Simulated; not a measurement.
Input file for the program:

Input:
```yaml
crystal:
  lattice:
    - [1.5758, -6.867, 0.0]
    - [1.5758, 6.867, 0.0]
    - [0.0, 0.0, 3.0443]
  atoms:
    - { symbol: Al, position: [0.69871, 0.30129, 0.25] }
    - { symbol: Al, position: [0.30129, 0.69871, 0.75] }
    - { symbol: B, position: [0.46636, 0.53364, 0.75] }
    - { symbol: B, position: [0.53364, 0.46636, 0.25] }
    - { symbol: Ru, position: [0.08953, 0.91047, 0.75] }
    - { symbol: Ru, position: [0.91047, 0.08953, 0.25] }
kpoints:
  mp_grid: { grid: [8, 8, 8] }
basis: { xc_grid: 2 }
hamiltonian:
  xc: pbesol
  pseudopotentials: { kind: paw }
scf:
  occupations: { method: gaussian, width: 0.05 }
relax:
  f_tol: 0.02
  max_steps: 150
  cell: {}
output: { eigenvalues: true }
```

Output (shortened):

```
basis.fft_grid_basis auto: the FFT boxes are laid along the combinations [[1, 1, 0], [0, 1, 0], [0, 0, 1]] of the cell's own vectors, 3.152, 7.045 and 3.044 Å …
Pseudopotential: Al, paw, valence charge 3
Pseudopotential: B, paw, valence charge 3
Pseudopotential: Ru, paw, valence charge 16
Functional definition: PBEsol
Crystal: 6 atoms, lattice volume = 65.885 Å³
Basis set: ecut = 420 eV, 1297 PW (Γ), FFT grids on a1+a2, a2, a3, exchange–correlation on 48×96×48 points (8 copies of the dense FFT grid, shifted against one another)
Bands: 28, of which v1, the nominal top of the filled ones, is band 22 counted from 1 (21 counted from 0)
Symmetry: 8 space group operations
Space group: Cmcm (ITA 63), of the structure as read, at distance tolerance 4.0e-5 Å
k-points: 105 of 512
SCF 1 converged in 6 iterations: F = -12988.750514 eV  dr2 = 2.11e-8
relax step   1: F+E_penalty+E_count = -12988.75051382 eV  Δ(F+E_penalty+E_count) = +0.000e0 eV  max|allowed force component| = 5.469e-1 eV/Å  Δτ_max = 0.0000 Å  P = +0.785 GPa  Ω = 65.885 Å³  (6 SCF iters, dr2 threshold 1.00e-7 eV, accepted)
Crystal: 6 atoms, lattice volume = 66.148 Å³
Basis set: ecut = 420 eV, 1313 PW (Γ), FFT grids on a1+a2, a2, a3, exchange–correlation on 48×96×48 points (8 copies of the dense FFT grid, shifted against one another)
SCF 2 converged in 6 iterations: F = -12988.806964 eV  dr2 = 1.21e-8
relax step   2: F+E_penalty+E_count = -12988.80696401 eV  Δ(F+E_penalty+E_count) = -5.645e-2 eV  max|allowed force component| = 3.832e-1 eV/Å  Δτ_max = 0.0260 Å  P = -0.262 GPa  Ω = 66.148 Å³  energy of the carried Pulay correction = -1.666e-4 eV  (6 SCF …
Crystal: 6 atoms, lattice volume = 66.088 Å³
Basis set: ecut = 420 eV, 1305 PW (Γ), FFT grids on a1+a2, a2, a3, exchange–correlation on 48×96×48 points (8 copies of the dense FFT grid, shifted against one another)
SCF 3 converged in 6 iterations: F = -12988.827285 eV  dr2 = 2.94e-8
relax step   3: F+E_penalty+E_count = -12988.82728508 eV  Δ(F+E_penalty+E_count) = -2.032e-2 eV  max|allowed force component| = 1.695e-1 eV/Å  Δτ_max = 0.0237 Å  P = +0.331 GPa  Ω = 66.088 Å³  energy of the carried Pulay correction = -1.291e-4 eV  (6 SCF …
Crystal: 6 atoms, lattice volume = 66.236 Å³
SCF 4 converged in 6 iterations: F = -12988.840565 eV  dr2 = 2.08e-8
relax step   4: F+E_penalty+E_count = -12988.84056458 eV  Δ(F+E_penalty+E_count) = -1.328e-2 eV  max|allowed force component| = 1.226e-1 eV/Å  Δτ_max = 0.0236 Å  P = +0.428 GPa  Ω = 66.236 Å³  energy of the carried Pulay correction = -2.223e-4 eV  (6 SCF …
Crystal: 6 atoms, lattice volume = 66.192 Å³
Basis set: ecut = 420 eV, 1309 PW (Γ), FFT grids on a1+a2, a2, a3, exchange–correlation on 48×96×48 points (8 copies of the dense FFT grid, shifted against one another)
SCF 5 converged in 6 iterations: F = -12988.848583 eV  dr2 = 1.53e-8
relax step   5: F+E_penalty+E_count = -12988.84858314 eV  Δ(F+E_penalty+E_count) = -8.019e-3 eV  max|allowed force component| = 5.800e-1 eV/Å  Δτ_max = 0.0363 Å  P = +1.630 GPa  Ω = 66.192 Å³  energy of the carried Pulay correction = -1.946e-4 eV  (6 SCF …
Crystal: 6 atoms, lattice volume = 66.524 Å³
Basis set: ecut = 420 eV, 1317 PW (Γ), FFT grids on a1+a2, a2, a3, exchange–correlation on 48×96×48 points (8 copies of the dense FFT grid, shifted against one another)
SCF 6 converged in 6 iterations: F = -12988.865327 eV  dr2 = 1.09e-8
relax step   6: F+E_penalty+E_count = -12988.86532687 eV  Δ(F+E_penalty+E_count) = -1.674e-2 eV  max|allowed force component| = 3.515e-1 eV/Å  Δτ_max = 0.0134 Å  P = -0.388 GPa  Ω = 66.524 Å³  energy of the carried Pulay correction = -4.041e-4 eV  (6 SCF …
Crystal: 6 atoms, lattice volume = 66.151 Å³
SCF 7 converged in 6 iterations: F = -12988.914564 eV  dr2 = 2.29e-8
relax step   7: F+E_penalty+E_count = -12988.91456424 eV  Δ(F+E_penalty+E_count) = -4.924e-2 eV  max|allowed force component| = 1.773e-1 eV/Å  Δτ_max = 0.0255 Å  P = -0.721 GPa  Ω = 66.151 Å³  energy of the carried Pulay correction = -1.687e-4 eV  (6 SCF …
Crystal: 6 atoms, lattice volume = 66.031 Å³
SCF 8 converged in 6 iterations: F = -12988.932804 eV  dr2 = 3.55e-8
relax step   8: F+E_penalty+E_count = -12988.93280385 eV  Δ(F+E_penalty+E_count) = -1.824e-2 eV  max|allowed force component| = 4.734e-1 eV/Å  Δτ_max = 0.0273 Å  P = -1.366 GPa  Ω = 66.031 Å³  energy of the carried Pulay correction = -9.285e-5 eV  (6 SCF …
Crystal: 6 atoms, lattice volume = 65.170 Å³
Basis set: ecut = 420 eV, 1301 PW (Γ), FFT grids on a1+a2, a2, a3, exchange–correlation on 48×96×48 points (8 copies of the dense FFT grid, shifted against one another)
the search or the solves at the SCF's close seem to have found levels that the self-consistency loop had missed (the run counts 1) …
SCF 9 converged in 6 iterations: F = -12988.967261 eV  dr2 = 2.07e-8
relax step   9: F+E_penalty+E_count = -12988.96726076 eV  Δ(F+E_penalty+E_count) = -3.446e-2 eV  max|allowed force component| = 1.719e-1 eV/Å  Δτ_max = 0.0375 Å  P = +1.035 GPa  Ω = 65.170 Å³  energy of the carried Pulay correction = +4.567e-4 eV  (6 SCF …
Crystal: 6 atoms, lattice volume = 65.551 Å³
the search or the solves at the SCF's close seem to have found levels that the self-consistency loop had missed (the run counts 1) …
SCF 10 converged in 6 iterations: F = -12988.971303 eV  dr2 = 6.80e-9
relax step  10: F+E_penalty+E_count = -12988.97130344 eV  Δ(F+E_penalty+E_count) = -4.043e-3 eV  max|allowed force component| = 6.991e-2 eV/Å  Δτ_max = 0.0136 Å  P = +0.030 GPa  Ω = 65.551 Å³  energy of the carried Pulay correction = +2.129e-4 eV  (6 SCF …
Crystal: 6 atoms, lattice volume = 65.631 Å³
SCF 11 converged in 6 iterations: F = -12988.971499 eV  dr2 = 1.39e-9
relax step  11: F+E_penalty+E_count = -12988.97149890 eV  Δ(F+E_penalty+E_count) = -1.955e-4 eV  max|allowed force component| = 3.102e-2 eV/Å  Δτ_max = 0.0046 Å  P = -0.076 GPa  Ω = 65.631 Å³  energy of the carried Pulay correction = +1.616e-4 eV  (6 SCF …
Crystal: 6 atoms, lattice volume = 65.648 Å³
SCF 12 converged in 6 iterations: F = -12988.971074 eV  dr2 = 2.00e-9
relax step  12: F+E_penalty+E_count = -12988.97107391 eV  Δ(F+E_penalty+E_count) = +4.250e-4 eV  max|allowed force component| = 1.118e-1 eV/Å  Δτ_max = 0.0076 Å  P = -0.355 GPa  Ω = 65.648 Å³  energy of the carried Pulay correction = +1.506e-4 eV  (6 SCF …
Crystal: 6 atoms, lattice volume = 65.596 Å³
SCF 13 converged in 7 iterations: F = -12988.971783 eV  dr2 = 5.67e-11
relax step  13: F+E_penalty+E_count = -12988.97178337 eV  Δ(F+E_penalty+E_count) = -2.845e-4 eV  max|allowed force component| = 1.014e-2 eV/Å  Δτ_max = 0.0010 Å  P = +0.009 GPa  Ω = 65.596 Å³  energy of the carried Pulay correction = +1.842e-4 eV  (7 SCF iters, accepted)
Crystal: 6 atoms, lattice volume = 65.589 Å³
SCF 14 converged in 6 iterations: F = -12988.971901 eV  dr2 = 1.12e-10
relax step  14: F+E_penalty+E_count = -12988.97190100 eV  Δ(F+E_penalty+E_count) = -1.176e-4 eV  max|allowed force component| = 3.693e-3 eV/Å  Δτ_max = 0.0007 Å  P = -0.002 GPa  Ω = 65.589 Å³  energy of the carried Pulay correction = +1.885e-4 eV  (6 SCF …
Crystal: 6 atoms, lattice volume = 65.589 Å³
Basis set: ecut = 420 eV, 1305 PW (Γ), FFT grids on a1+a2, a2, a3, exchange–correlation on 40×96×48 points (8 copies of the dense FFT grid, shifted against one another)
SCF 15 converged in 6 iterations: F = -12988.980360 eV  dr2 = 6.35e-12
relax step  15: F+E_penalty+E_count = -12988.98035974 eV  Δ(F+E_penalty+E_count) = -8.459e-3 eV  max|allowed force component| = 3.397e-3 eV/Å  Δτ_max = 0.0000 Å  P = +0.219 GPa  Ω = 65.589 Å³  stress off target by 6.44e-1 GPa  SCF on the basis re-selected at …
Crystal: 6 atoms, lattice volume = 65.648 Å³
SCF 16 converged in 6 iterations: F = -12988.980758 eV  dr2 = 8.92e-11
relax step  16: F+E_penalty+E_count = -12988.98075818 eV  Δ(F+E_penalty+E_count) = -3.984e-4 eV  max|allowed force component| = 1.574e-2 eV/Å  Δτ_max = 0.0006 Å  P = -0.016 GPa  Ω = 65.648 Å³  energy of the carried Pulay correction = -2.904e-5 eV  (6 SCF …
Crystal: 6 atoms, lattice volume = 65.651 Å³
SCF 17 converged in 6 iterations: F = -12988.980814 eV  dr2 = 3.95e-11
relax step  17: F+E_penalty+E_count = -12988.98081355 eV  Δ(F+E_penalty+E_count) = -5.537e-5 eV  max|allowed force component| = 3.023e-3 eV/Å  Δτ_max = 0.0009 Å  P = +0.003 GPa  Ω = 65.651 Å³  energy of the carried Pulay correction = -2.890e-5 eV  (6 SCF …
Crystal: 6 atoms, lattice volume = 65.651 Å³
SCF 18 converged in 8 iterations: F = -12988.980842 eV  dr2 = 1.26e-15
relax step  18: F+E_penalty+E_count = -12988.98084174 eV  Δ(F+E_penalty+E_count) = -2.818e-5 eV  max|allowed force component| = 2.982e-3 eV/Å  Δτ_max = 0.0000 Å  P = +0.004 GPa  Ω = 65.651 Å³  stress off target by 1.17e-2 GPa  SCF on the basis re-selected at …
SCF converged after 8 iterations
Stability not checked: this state was not tested for a lower state beside it, because too few of the mixer's solves of this state at the end of the SCF gave a …
Free energy (F): -12988.980842 eV
Harris-Foulkes:  -12988.980842 eV  (|F-HF|=3.64e-12)
Internal energy: -12988.978229 eV  (E = F + TS)
E sigma→0 (E₀):  -12988.979536 eV
Entropy (-TS):   -0.002612 eV (-0.435 meV/atom)
Fermi energy:    16.704154 eV
--- Per-component energies (eV) ---
  E_band       = -217.388098
  E_kinetic    = 1183.009302
  E_local      = -4377.367279  (includes V_loc(G=0)·N_el)
  E_nonlocal   = 735.194216
  E_hartree    = 1659.751099
  E_xc         = -526.064682
  E_vxc        = -617.635140  (∫ρ·V_xc dr)
  E_paw        = -7861.427523  (= ΣΔE_a)
  E_vpaw       = -460.091004  (= ΣTr[D̂ρ^β])
  E_aug_tail   = -0.000388  (compensation charges beyond the density's cutoff)
  E_ewald      = -3802.647266
  E_core_change = 0.574292  (= ΣΔE_core)
  E_smearing   = -0.002612  (= −TS)
  E_closure    = 0.000000  (closes the sum)
  Σ components = -12988.980842   (vs F -12988.980842, Δ=0.00e0)
--- Forces (eV/Å), atoms counted from 1 ---
  atom   1  Al     0.00000000     0.00146039     0.00000000
  atom   2  Al     0.00000000    -0.00146039     0.00000000
  atom   3  B      0.00000000     0.00298156     0.00000000
  atom   4  B      0.00000000    -0.00298156     0.00000000
  atom   5  Ru     0.00000000     0.00105931     0.00000000
  atom   6  Ru     0.00000000    -0.00105931     0.00000000
  max |Σ_I F_I| component: 4.34e-19 eV/Å
--- Stress (GPa, compression-positive) ---
        0.011073       0.000000       0.000000
        0.000000      -0.010412       0.000000
        0.000000       0.000000       0.011713
  P = ⅓ Tr σ = 0.0041 GPa (0.041 kbar)
--- Band table (eV; the first three rows and the last of 105) ---
  k-point 0: bands = ["-56.4076", "-56.3957", "-26.5883", "-26.4980", "-26.4811", "-26.4691", "-26.3123", "-26.2706", "3.2723", "6.7015", "6.9032", "10.4723", "11.2046", "11.3155", "11.7526", "12.8098", "13.0541", "14.7574", "14.7856", "14.9773", "15.1182", …
  k-point 1: bands = ["-56.4067", "-56.3958", "-26.5839", "-26.4966", "-26.4810", "-26.4746", "-26.3178", "-26.2802", "3.4598", "6.8391", "7.1270", "9.6141", "11.4042", "11.6018", "11.7556", "12.8333", "13.1690", "14.4079", "14.6304", "14.7720", "15.2143", …
  k-point 2: bands = ["-56.4044", "-56.3960", "-26.5718", "-26.4932", "-26.4901", "-26.4812", "-26.3303", "-26.3035", "4.0011", "7.2489", "7.7308", "8.3991", "11.2943", "11.5110", "11.7829", "12.8888", "13.1392", "14.0528", "14.2775", "14.8159", "15.0349", …
  k-point 104: bands = ["-56.3988", "-56.3988", "-26.5342", "-26.5342", "-26.4849", "-26.4849", "-26.3412", "-26.3412", "5.9607", "5.9607", "8.2719", "8.2719", "10.9829", "10.9829", "12.3556", "12.3556", "13.1796", "13.1796", "14.9886", "14.9886", "15.0115", …
--- Relaxed structure (16 steps of the walk, 15 accepted, 2 SCFs on fresh bases) ---
  F+E_penalty+E_count = -12988.98084174 eV   max|allowed force component| = 2.982e-3 eV/Å   (the final SCF, on the basis selected at the relaxed cell)
  cell:  # Å, volume = 65.6513 Å³
    - [1.4291455976378982, -6.788817367697627, 0.0]
    - [1.4291455976378982, 6.788817367697627, 0.0]
    - [0.0, 0.0, 3.3833149724066813]
  atoms:
    - { symbol: Al, position: [0.6961124230075099, 0.30388757699249036, 0.25] }
    - { symbol: Al, position: [0.30388757699249036, 0.6961124230075099, 0.75] }
    - { symbol: B, position: [0.46963752599061737, 0.5303624740093826, 0.75] }
    - { symbol: B, position: [0.5303624740093826, 0.46963752599061737, 0.25] }
    - { symbol: Ru, position: [0.09434423994075403, 0.905655760059246, 0.75] }
    - { symbol: Ru, position: [0.905655760059246, 0.09434423994075403, 0.25] }
```

Cost: very roughly 4 core-minutes on shared cores.

The start of the workflow was typed in or built on a structure type; neither database checked (COD, Materials Project) lists it. Its standing as an ambient phase is unchecked. Symmetry was held in the PBEsol relaxation; its stability against distortions is not shown here. No spin polarisation was allowed. Spin–orbit coupling is left out wherever it is not named.

Potentials: the later of the program's two PAW sets.

The program is a plane-wave DFT code.
